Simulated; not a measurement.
CuCl$_{2}$:
Space group C2/m (No. 12); a = 6.9065 Å, b = 3.2695 Å, c = 6.4745 Å, α = γ = 90.00°, β = 119.94°

| atom | site | symmetry | x | y | z |
|---|---|---|---|---|---|
| Cu | 2a | 2/m | 0.0000 | 0.0000 | 0.0000 |
| Cl | 4i | m | 0.0007 | 0.5000 | 0.2422 |
(The calculation used a cell of 3 atoms; values per cell refer to that cell.)

Relaxed at zero pressure with r²SCAN+D4 in a plane-wave PAW code.

**Question.** The volume is raised by 6 % and shape and atoms relax at that volume. What pressure results, and how do the axes share the change?

**Answer.** -0.8 GPa; a 2.8 %, b 0.1 %, c 2.1 %; the energy rises by 3 meV/atom.

**Question.** Give the new structure.

**Answer.** 
Space group C2/m (No. 12); a = 7.0994 Å, b = 3.2718 Å, c = 6.6126 Å, α = 90.00°, β = 119.04°, γ = 90.00°

```csv
atom,site,symmetry,x,y,z
Cu,2a,2/m,0.0000,0.0000,0.0000
Cl,4i,m,0.4972,0.0000,0.2353
```

The phase is kept; no other phase was compared at this pressure.

The workflow started from an entry of the Crystallography Open Database (COD). Its standing as an ambient phase is unchecked. The cell was relaxed with r²SCAN+D4 under the symmetry of its start; its stability against distortions is not shown here. No spin polarisation was allowed.

Potentials: the later of the program's two PAW sets.
